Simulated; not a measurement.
**Electric field gradients in BaZnPF**

The cell is an entry of the Crystallography Open Database (COD), ions relaxed with PBE at fixed cell.

```cif
data_BaZnPF
_symmetry_space_group_name_H-M 'P4/nmm:1'
_symmetry_Int_Tables_number 129
_cell_length_a 4.1563
_cell_length_b 4.1563
_cell_length_c 9.4574
_cell_angle_alpha 90.000
_cell_angle_beta 90.000
_cell_angle_gamma 90.000
loop_
_atom_site_label
_atom_site_type_symbol
_atom_site_symmetry_multiplicity
_atom_site_Wyckoff_symbol
_atom_site_fract_x
_atom_site_fract_y
_atom_site_fract_z
Ba Ba 2 c 0.5000 0.0000 0.3304
Zn Zn 2 a 0.5000 0.5000 0.0000
P P 2 c 0.0000 0.5000 0.1492
F F 2 b 0.5000 0.5000 0.5000
```

One atom of each set is listed.

Level of theory: DFT, r2SCAN, plane waves and PAW, scalar-relativistic, 500 eV cutoff, Γ-centred 8×8×4 k-points, Fermi–Dirac smearing 0.05 eV.

V_zz is the principal component of the electric field gradient with the largest magnitude, η = (V_xx − V_yy)/V_zz and C_Q = eQV_zz/h.

137Ba: I = 3/2, Q = 236.0 mb; ⁶⁷Zn: I = 5/2, Q = 122.0 mb. Nuclear quadrupole moments: year-2017 set (Pyykkö).

(1) What field gradients does the calculation give at each kind of site?

Answers

(1) 

| site | atoms | first shell | V_xx, V_yy, V_zz (10²¹ V/m²) | η | C_Q (MHz) |
| --- | --- | --- | --- | --- | --- |
| Ba | 2 | 4 F at 2.63 Å, 4 P at 3.40 Å | 0.31, 0.31, -0.63 | 0.00 | -3.57 |
| Zn | 2 | 4 P at 2.51 Å | 0.031, 0.031, -0.063 | 0.00 | -0.185 |
| P | 2 | 4 Zn at 2.51 Å | 0.67, 0.67, -1.34 | 0.00 | – |
| F | 2 | 4 Ba at 2.63 Å | -0.62, -0.62, 1.23 | 0.00 | – |

An axis of threefold or higher order runs through Ba, Zn, P and F, so V_zz lies along it and η is zero.

P, F have no stable isotope with a ground-state quadrupole moment in the table, so no C_Q is given.

Without spin–orbit coupling (the program notes it for Ba) the gradients can shift by some per cent, and by up to a factor of two, as the program warns. With these PAW files V_zz is typically within 2 to 3 % of all-electron values, but misses above 10 % occur on Zn. With a gap of 0.7 eV on this mesh, small gradients can still move by 0.1 × 10²¹ V/m² or more as the k-mesh gets denser.

The run took 70 s of wall time (70 s of CPU time) and 0.9 GiB at its peak, on 1 thread of Arm Neoverse V1 (aarch64; 8 cores open to the job, memory cap 3.0 GiB, no GPU), a shared host with a load of 0.7 a core.
